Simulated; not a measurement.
An input:

Input:
```yaml
crystal:
  lattice:
    - [2.9490702153, 0.0, 0.0]
    - [0.0, 2.9490702153, 0.0]
    - [0.0, 0.0, 2.9490702153]
  atoms:
    - { symbol: Al, position: [0.0, 0.0, 0.0] }
    - { symbol: Rh, position: [0.5, 0.5, 0.5] }
kpoints:
  mp_grid: { grid: [14, 14, 14] }
basis: { xc_grid: 2 }
hamiltonian:
  xc: lda
  pseudopotentials: { paw: { folder: ./paw }, kind: paw }
scf:
  occupations: { method: gaussian, width: 0.1 }
relax:
  f_tol: 0.002
  max_steps: 60
  cell: { stress_tol: 0.015 }
output: { eigenvalues: true }
```

How many symmetry operations and irreducible k-points will the run report?

48 operations, 120 of 2744 k-points.

With a cutoff of 420 eV, how many plane waves at Γ?

485.

It took about 12 core-seconds (a rough figure) on shared server cores.

Space group Pm-3m (CsCl type). The first step of the workflow began from a Materials Project structure, measured or hypothetical; the Crystallography Open Database copy checked does not list it. Its standing as an ambient phase is unchecked. Symmetry was held in the LDA relaxation; whether a distortion lowers the energy is not shown. No spin polarisation was allowed.

Potentials: the earlier of the program's two PAW sets. The files were generated under PBE; for other functionals the program regenerates the frozen cores, and for LDA and PBEsol the local potential too.

The program is a plane-wave DFT code.
